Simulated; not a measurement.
A starting guess for Sb:

```xyz
2
Lattice="2.1727 1.2544 3.7478 -2.1727 1.2544 3.7478 0.0000 -2.5088 3.7478" Properties=species:S:1:pos:R:3 pbc="T T T"
Sb     0.0000     0.0000     2.6197
Sb     0.0000     0.0000     8.6236
```

Q: What pressure and largest force component does DFT-LDA with PAW potentials find here?

A: -1.9 GPa and 0.02 eV/Å.

Q: Cell and atoms are relaxed under the start's symmetry. What changes?

A: The volume shrinks by 4.4 % and the energy changes by -8 meV/atom; space group R-3m. Structure at the end of this first relaxation, on a coarse k-mesh:
```xyz
2
Lattice="2.1500 1.2413 3.6605 -2.1500 1.2413 3.6605 0.0000 -2.4826 3.6605" Properties=species:S:1:pos:R:3 pbc="T T T"
Sb     0.0000     0.0000     2.5834
Sb     0.0000     0.0000     8.3980
```

The cell was relaxed with LDA under the symmetry of its start. Scalar-relativistic: spin–orbit coupling is off unless named, which matters more the heavier the elements.

Potentials: the earlier of the program's two PAW sets. The files were generated under PBE; for other functionals the program regenerates the frozen cores, and for LDA and PBEsol the local potential too.
